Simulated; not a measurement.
Values for one crystal, relaxed and computed with PBE (plane waves, PAW); other levels are named.

- Volume per atom: 36.27 Å³
- Band gap: 0.62 eV (direct)
- Electron effective mass: 0.054, 0.058, 0.058 mₑ (principal values)
- Conduction-band minimum: at Γ
- Valence-band maximum: at Γ
- Pressure derivative B′: 4.7
- Bulk modulus (Birch–Murnaghan fit): 349 kbar

**Question.** Which compound is it?
A. ZnO, zinc blende
B. CdTe, wurtzite
C. GeTe, rock salt
D. K3IO, anti-perovskite

**Answer.** B, CdTe, wurtzite

Space group P6_3mc (wurtzite). The first step of the workflow began from a Materials Project structure, measured or hypothetical; the Crystallography Open Database copy checked does not list it. It is not the phase usual at ambient conditions (space group No. 216). The cell was relaxed with PBE under the symmetry of its start; whether a distortion lowers the energy is not shown. Spin–orbit coupling is left out wherever it is not named.

Potentials: the later of the program's two PAW sets.
